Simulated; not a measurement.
BaTiO₃:
Space group Amm2 (No. 38); a = 3.9498 Å, b = 5.6581 Å, c = 5.6789 Å, α = β = γ = 90.00°

```
atom  site  symmetry       x       y       z
----  ----  --------  ------  ------  ------
Ba      2a       mm2  0.0000  0.0000  0.9962
Ti      2b       mm2  0.5000  0.5000  0.9835
O       4e       m..  0.5000  0.2455  0.2642
O       2a       mm2  0.0000  0.0000  0.5120
```
(The calculation used a cell of 5 atoms; values per cell refer to that cell.)

This is the PBEsol-relaxed structure.

**Question.** All from the unnamed program at the PBEsol level (PAW), unless another level is named. Give the electron effective mass.

**Answer.** 0.47, 0.76, 1.1 mₑ (principal values).

**Question.** Predict the smallest direct gap on the standard path.

**Answer.** 2.46 eV.

**Question.** And the HSE06 gap on the PBEsol cell?

**Answer.** 3.64 eV.

**Question.** Give the formation energy from the elements (no fitted shifts).

**Answer.** -3.18 eV/atom.

**Question.** And the weight of the valence-edge state by species (Voronoi cells)?

**Answer.** O 98 %.

This is a known low-temperature phase of the composition, computed here at zero pressure and temperature. The cell was relaxed with PBEsol under the symmetry of its start; its stability against distortions is not shown here. The run is not spin-polarised. The references are the lowest solids computed at this level, not always the standard phases (solids in place of the gases). Spin–orbit coupling is left out wherever it is not named.

Potentials: the earlier of the program's two PAW sets. The files were generated under PBE; for other functionals the program regenerates the frozen cores, and for LDA and PBEsol the local potential too.
